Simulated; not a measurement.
LaAlO$_{3}$ (cubic perovskite, Pm-3m), a = b = c = 3.772 Å, α = β = γ = 90.00°.

Relaxed with PBEsol.

Decompose the optical modes at the zone centre into irreducible representations, and say which are infrared and Raman allowed.

Point group m-3m: Γ_opt = 3T1u + T2u. Infrared: T1u. Raman: none.

Assign frequencies (DFPT, PBEsol (plane waves, PAW); without the LO–TO term).

T1u 150, T2u 275, T1u 415, T1u 674 cm⁻¹.

This is a known high-temperature phase of the composition, computed here at zero pressure and temperature. The PBEsol relaxation kept the symmetry of its start. At this level the phase is dynamically unstable (imaginary phonons). Scalar-relativistic: spin–orbit coupling is off unless named, which matters more the heavier the elements.

Potentials: the earlier of the program's two PAW sets. The files were generated under PBE; for other functionals the program regenerates the frozen cores, and for LDA and PBEsol the local potential too.
